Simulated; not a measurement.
SiO$_{2}$:
```cif
data_O4Si2
_chemical_formula_sum 'Si2 O4'
_space_group_name_H-M_alt 'P42/mnm'
_space_group_IT_number 136
_space_group_name_Hall '-P 4n 2n'
_cell_length_a 4.19451
_cell_length_b 4.19451
_cell_length_c 2.67822
_cell_angle_alpha 90.000
_cell_angle_beta 90.000
_cell_angle_gamma 90.000
loop_
_atom_site_label
_atom_site_type_symbol
_atom_site_symmetry_multiplicity
_atom_site_Wyckoff_symbol
_atom_site_fract_x
_atom_site_fract_y
_atom_site_fract_z
_atom_site_occupancy
Si1 Si 2 a 0.00000 0.00000 0.00000 1
O1 O 4 f 0.30605 0.30605 0.00000 1
```

Relaxed at zero pressure with PBEsol in a plane-wave PAW code.

Question: The volume is lowered by 6 % and shape and atoms relax at that volume. What pressure results, and how do the axes share the change?

Answer: 20.7 GPa; a -2.4 %, b -2.4 %, c -1.3 %; the energy rises by 29 meV/atom.

Question: The gap sampled on the k-mesh is 5.36 eV before. And after?

Answer: 6.37 eV.

Question: Give the new structure.

Answer: 
Space group P4₂/mnm (No. 136); a = 4.094 Å, b = 4.094 Å, c = 2.642 Å, α = 90.00°, β = 90.00°, γ = 90.00°

```tsv
atom	site	symmetry	x	y	z
Si	2a	m.mm	0.0000	0.0000	0.0000
O	4f	m.2m	0.3039	0.3039	0.0000
```

The phase is kept; no other phase was compared at this pressure.

Space group P4_2/mnm (rutile). This is a known high-pressure phase of the composition, computed here at zero pressure and temperature. The cell was relaxed with PBEsol under the symmetry of its start; whether a distortion lowers the energy is not shown.

Potentials: the earlier of the program's two PAW sets. The files were generated under PBE; for other functionals the program regenerates the frozen cores, and for LDA and PBEsol the local potential too.
